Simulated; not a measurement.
With PBE (plane waves, PAW), TaRu in the L1₀ or tetragonal B2 structure (P4/mmm) relaxes to a = 3.056 Å, c = 3.424 Å. Its formation energy from the elements is -0.31 eV/atom, with no fitted shifts.

Electronic character: metallic (no gap). Gap from PBE with spin–orbit coupling: none (metallic).

The bulk modulus is 251 GPa. The relaxed-ion elastic constants in GPa are C11 = 377, C12 = 185, C13 = 201, C33 = 346, C44 = 66.5, C66 = 65.8. The elastic constants imply a Debye temperature near 298 K. The highest mode at Γ lies at 147 cm⁻¹. Bader charges are Ta +1.10, Ru -1.10 e.

The workflow started from a Materials Project entry (that database holds measured and hypothetical structures alike); the Crystallography Open Database files this formula in space group No. 123, but the cells were not matched. Its standing as an ambient phase is unchecked. The cell was relaxed with PBE under the symmetry of its start; of distortions, only those at the zone centre were tested. The run is not spin-polarised. As this level gives no gap, shear constants depend on the k-mesh and smearing (Fermi–Dirac, 0.1 eV here). As this level gives no gap, phonon frequencies hold no LO–TO term and depend on the k-mesh and smearing (Fermi–Dirac, 0.1 eV here). Axis ratios of metals converge slowly with the k-mesh, so a and c are less sure than the volume. The references are the lowest solids computed at this level, not always the standard phases. Spin–orbit coupling is left out wherever it is not named.

Potentials: the later of the program's two PAW sets.
